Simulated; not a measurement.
**Notes on a calculation: Ba (bcc)**

**The experiment.** The Crystallography Open Database holds a measured cell of cubic Ba (space group Im-3m) at 5 K (1963): a = 5.000 Å, 62.50 Å³/atom.

Method: r²SCAN, scalar-relativistic; no spin polarisation; PAW, 500 eV, Γ-centred 12×12×12 mesh, 0.05 eV Gaussian smearing. The datasets are the program's generated set soft_2.

The start, 1 % over the database's volume:

```
Ba
1.0
    -2.51000    2.51000    2.51000
     2.51000   -2.51000    2.51000
     2.51000    2.51000   -2.51000
Ba
1
Cartesian
  0.0000 0.0000 0.0000
```

The first steps of the search for zero pressure:

```
run        level  k-mesh        kind  V (Å³/atom)  P (GPa)  gap on the mesh (eV)
  1  PBE, 420 eV   6×6×6  fixed cell        63.25      0.1                 metal
```

**Question.** At which volume does r²SCAN reach zero pressure?

**Answer.** 65.27 Å³/atom, about 3.2 % over the start.

The steps that followed:

```
run        level    k-mesh        kind  V (Å³/atom)  P (GPa)  E − E(final) (meV/atom)  gap on the mesh (eV)
  2  PBE, 420 eV     6×6×6  fixed cell        63.51      0.1                        –                 metal
  3       r²SCAN  12×12×12  fixed cell        63.51      0.2                      1.1                 metal
  4       r²SCAN  12×12×12  fixed cell        63.76      0.2                      0.8                 metal
  5       r²SCAN  12×12×12  fixed cell        65.27      0.0                      0.0                 metal
```

The final structure (symmetry read at 0.01 Å). The structure is cubic, space group Im-3m (No. 229). Conventional cell: a = 5.073 Å, b = 5.073 Å, c = 5.073 Å, α = 90.00°, β = 90.00°, γ = 90.00°. Ba (site symmetry m-3m) is surrounded by 8 Ba at 4.39 Å. (Neighbours are counted to 15 % beyond the shortest distance.)

```
atom  site  symmetry       x       y       z
  Ba    2a      m-3m  0.0000  0.0000  0.0000
```

- At the final geometry the gap, band path included, is zero (metallic).

**Against experiment.** r²SCAN gives 5.073 Å and 65.27 Å³/atom, +4.4 % in volume (+1.5 % in length) from the database's cell. The static lattice lacks zero-point motion and thermal expansion, so this level's own overestimate is larger than the figure.

Spin–orbit coupling, which matters for such heavy elements, is left out.

Wall time of the runs: PBE single point (2 runs), 0.21 to 0.56 s each on 2 to 8 threads; r2SCAN single point (4 runs), 2.9 to 11 s each on 2 threads. The processor wasn't recorded. This isn't a like-for-like benchmark. The program was a development build.
